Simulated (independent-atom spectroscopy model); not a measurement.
## X-ray reflectivity of SiC / Be / SiO₂

Simulated: specular X-ray reflectivity by Parratt recursion with Névot-Croce roughness and Henke factors; no beam divergence or background; θ is the grazing angle of incidence, not 2θ. Photon energy 8047.8 eV; layers from the top.

```
layer  density (g/cm³)  thickness (nm)  roughness of its top (nm)
  SiC             2.85            3.36                       0.96
   Be             1.69            4.38                        0.2
 SiO₂              2.2       substrate                       0.86
```

| θ (°) | log₁₀ R |
| --- | --- |
| 0.1 | -0.01 |
| 0.15 | -0.01 |
| 0.2 | -0.03 |
| 0.25 | -1.34 |
| 0.3 | -1.81 |
| 0.35 | -1.88 |
| 0.4 | -1.92 |
| 0.45 | -1.99 |
| 0.5 | -2.09 |
| 0.55 | -2.23 |
| 0.6 | -2.39 |
| 0.65 | -2.57 |
| 0.7 | -2.78 |
| 0.75 | -3.00 |
| 0.8 | -3.24 |
| 0.85 | -3.48 |
| 0.9 | -3.72 |
| 0.95 | -3.94 |
| 1 | -4.14 |
| 1.05 | -4.33 |
| 1.1 | -4.52 |
| 1.15 | -4.71 |
| 1.2 | -4.91 |
| 1.25 | -5.09 |
| 1.3 | -5.19 |
| 1.35 | -5.20 |
| 1.4 | -5.17 |
| 1.45 | -5.13 |
| 1.5 | -5.11 |
| 1.55 | -5.11 |
| 1.6 | -5.13 |
| 1.65 | -5.17 |
| 1.7 | -5.22 |
| 1.75 | -5.28 |
| 1.8 | -5.34 |
| 1.85 | -5.40 |
| 1.9 | -5.47 |
| 1.95 | -5.53 |
| 2 | -5.59 |
| 2.05 | -5.64 |
| 2.1 | -5.70 |
| 2.15 | -5.75 |
| 2.2 | -5.80 |
| 2.25 | -5.85 |
| 2.3 | -5.90 |
| 2.35 | -5.95 |
| 2.4 | -5.99 |
| 2.45 | -6.04 |
| 2.5 | -6.08 |
| 2.55 | -6.13 |
| 2.6 | -6.17 |
| 2.65 | -6.21 |
| 2.7 | -6.25 |
| 2.75 | -6.30 |
| 2.8 | -6.34 |
| 2.85 | -6.38 |
| 2.9 | -6.42 |
| 2.95 | -6.46 |
| 3 | -6.50 |
| 3.05 | -6.54 |

The reflectivity stays below one half from 0.25° on. Away from its ends the grid shows 1 minimum deeper than 0.02 in log₁₀ R, and log₁₀ R is -6.5 at 3.05°.
